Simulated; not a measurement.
BaSi in space group Cmcm (No. 63; Ba on 4c, Si on 4c) at seven volumes, the unnamed program at the PBE level (PAW), shape and atoms relaxed at each. One row is withheld.

```csv
V (Å³/atom),P (GPa)
28.717,?
29.663,2.31
30.610,1.06
31.557,0.00
32.504,-0.88
33.450,-1.56
34.397,-2.05
```

Problem. Fit the shown pressures and predict the withheld one.

Solution. P = (3/2)B₀(x^(7/2) − x^(5/2))[1 + (3/4)(B′ − 4)(x − 1)] with x = (V₀/V)^(2/3). Least squares on the six rows gives V₀ = 31.543 Å³/atom, B₀ = 31.3 GPa, B′ = 6.19. At V = 28.717, x = 1.0646 and P = 3.92 GPa. The run itself gave 3.75 GPa.

The workflow started from an entry of the Crystallography Open Database (COD). Its standing as an ambient phase is unchecked. Symmetry was held in the PBE relaxation; its stability against distortions is not shown here. Scalar-relativistic: spin–orbit coupling is off unless named, which matters more the heavier the elements.

Potentials: the later of the program's two PAW sets.
